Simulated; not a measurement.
SrF$_{2}$:
```xyz
3
Lattice="0.0000 2.9053 2.9053 2.9053 0.0000 2.9053 2.9053 2.9053 0.0000" Properties=species:S:1:pos:R:3 pbc="T T T"
Sr     0.0000     0.0000     0.0000
F      1.4526     1.4526     1.4526
F      4.3579     4.3579     4.3579
```

Relaxed with HSE06. Special points in fractions of this cell's reciprocal vectors: Γ (0.000, 0.000, 0.000); X (0.500, 0.000, 0.500); U (0.625, 0.250, 0.625); K (0.375, 0.375, 0.750); L (0.500, 0.500, 0.500); W (0.500, 0.250, 0.750).

Q: List the band energies nearest the valence-band maximum at these points for DFT-HSE06 with PAW potentials.

A: In eV from the valence-band maximum; about four levels below and three above (degenerate sets whole), none deeper than 8.9 eV; points with the same levels are listed once.

```csv
k,below,above
Γ,-1.74 -1.74 -1.74 -0.10 -0.10 -0.10,8.96 12.40 12.40
X,-0.95 -0.95 -0.28 -0.28 0.00,10.26 12.52 13.96
U,-0.87 -0.51 -0.24 -0.07,10.55 12.75 13.26
L,-0.92 -0.73 -0.44 -0.44,12.27 12.48 12.49 12.49
W,-0.63 -0.63 -0.21 -0.07,10.58 13.14 13.14 13.14
```

Space group Fm-3m (fluorite). Symmetry was held in the HSE06 relaxation. The hybrid was solved on a coarse mesh, the path and, where they were found, the r²SCAN edge points; its band edges are the extreme levels among these. Scalar-relativistic: spin–orbit coupling is off unless named, which matters more the heavier the elements.

Potentials: the later of the program's two PAW sets.
